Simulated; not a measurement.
## Field gradients of NbAs from run to run

Cell of run 1: a structure deposited in the COD.

```
Nb As
1.0
    -1.72585    1.72585    5.84000
     1.72585   -1.72585    5.84000
     1.72585    1.72585   -5.84000
Nb As
2 2
Direct
  0.75000 0.75000 0.00000
  0.50000 0.00000 0.50000
  0.16600 0.16600 0.00000
  0.91600 0.41600 0.50000
```

Atoms are numbered from 1 in the order listed; like atoms form one site, named after its first atom.

Relaxed positions (PBE, cell held):

```
CELL_PARAMETERS angstrom
-1.72585 1.72585 5.84000
1.72585 -1.72585 5.84000
1.72585 1.72585 -5.84000
ATOMIC_POSITIONS crystal
Nb 0.74887 0.74887 0.00000
Nb 0.49887 0.99887 0.50000
As 0.16713 0.16713 0.00000
As 0.91713 0.41713 0.50000
```

All runs are DFT with the program (plane waves and PAW, scalar-relativistic unless spin–orbit coupling is named, Γ-centred meshes, Fermi–Dirac smearing where given) in this cell. Start moments of run 1 as typed (μB): 2 on each Nb, none on the rest.

Run 1: PBE, parallel start moments, atoms as given; 420 eV, 13×13×13 k-points, smearing 0.05 eV.
Run 2: PBE, parallel start moments, atoms relaxed; 420 eV, 13×13×13 k-points, smearing 0.05 eV.
Run 3: r2SCAN, parallel start moments, at the relaxed atoms; 500 eV, 13×13×13 k-points, smearing 0.05 eV.
Run 4: PBEsol, parallel start moments, at the relaxed atoms; 420 eV, 13×13×13 k-points, smearing 0.05 eV.

```csv
run,Nb V_zz (η),As V_zz (η)
1,1.97 (0.49),2.40 (0.64)
2,1.84 (0.85),2.89 (0.33)
3,?,?
4,1.91 (0.83),2.93 (0.36)
```

V_zz in 10²¹ V/m².

Task: Estimate the row of run 3.

Result: Nb: 1.72 (0.82); As: 2.78 (0.32). It lies nearest to run 2, from whose tensors on these sites it differs by 0.14 at most (largest principal value of the difference, on Nb). Taken one at a time, the positions of the atoms (as given or relaxed) move the tensors on these sites by up to 0.54 (largest principal value of the change, on As), the functional (between the two that differ most) by 0.19 (Nb).

Without spin–orbit coupling (the program notes it for Nb) the gradients can shift by some per cent, and by up to a factor of two, as the program warns. Semilocal functionals make gaps too small and can close them, so the real compound need not be a metal. In run 3 the program didn't check the stability of the electronic state in full, so a lower one may lie near. In runs 1, 2, 3, 4 there is no gap above 0.1 eV, so the gradients can move by 10 % or more with the k-mesh. In runs 1, 2, 3, 4 the start moments die out. In run 1 the atoms aren't at the calculated equilibrium (largest force 0.30 eV/Å).

Cost: 4 timed runs behind this (inputs of 4 atoms) took 4.3 to 17 min of wall time each, on one thread of Intel Xeon at 2.5 GHz (Skylake/Cascade Lake). Launch command: `dft run input.yaml --threads 1 --pin off --max-ram 3072MiB --backend cpu --events-out ev --progress --plain --runs-dir out`. The hosts were shared, and the program was a development build.
